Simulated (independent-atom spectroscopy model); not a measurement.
Computed as the mass-weighted sum of elemental attenuation coefficients from the Elam tables.

Q: What fraction of a narrow beam of 140.5 keV photons passes 0.39 mm of ThGaIr (density 13.28 g/cm³)?

A: The formula mass is 493.9 g/mol (xraylib weights).

| element | atoms | mass fraction | μ/ρ (cm²/g) | product |
| --- | --- | --- | --- | --- |
| Th | 1 | 0.4697 | 2.901 | 1.363 |
| Ga | 1 | 0.1412 | 0.2657 | 0.03750 |
| Ir | 1 | 0.3891 | 2.050 | 0.7975 |

The sum is μ/ρ = 2.198 cm²/g, so μ = 29.19 cm⁻¹ and the transmission is exp(−μt) = 0.320.
